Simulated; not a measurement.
Notes on YbSi2Pd2

```
Yb Pd Si
1.0
    -0.00037    4.10859   -0.05858
     3.93313   -0.00037    0.03562
     1.92344    2.12472   -4.80825
Yb Pd Si
1 2 2
Direct
  0.01067 0.04367 0.96484
  0.77995 0.25200 0.49704
  0.22055 0.66188 0.51744
  0.36399 0.33465 0.31283
  0.58916 0.64626 0.81023
```

Single point with PBE, with U_eff = 2.66 eV on Pd d, U_eff = 3.54 eV on Yb f (all-electron-ortho-atomic projectors), collinear spin. Cutoff 420 eV, PAW datasets, 5×5×4 (shifted by 0.5, 0.5, 0.5 steps) k mesh, fermi-dirac filling (width 0.0342 eV).

The state carries no moments; the state need not be the lowest.

- Stress: The pressure is 34.7 GPa (compression positive), so with the atoms held at these fractions the cell would first expand; the forces are large, so a full relaxation may end otherwise. The principal stresses 19.5, 34.6, 50.0 GPa differ, so its shape would change too.
- Forces: The largest is on Pd3: 9.63 eV/Å, components (9.14, 1.32, -2.74). It makes 162° with the line to a nearest neighbour, Si4 at 1.94 Å, pointing away from it.
- Electronic structure: It is a metal, with about 2.5 states/eV a cell as the mean within 0.25 eV of the Fermi level, mostly Si p (36 %), Yb d (20 %) and Yb f (18 %).

Origin: a strained cell with displaced atoms, so it need not be a known compound. Caveats: the input typed no starting moments; the k mesh is coarse if the cell is a metal; atoms or cell far from equilibrium.

The run behind this (5 atoms in its input) took 43 s on one thread (processor not recorded). The program was a development build.
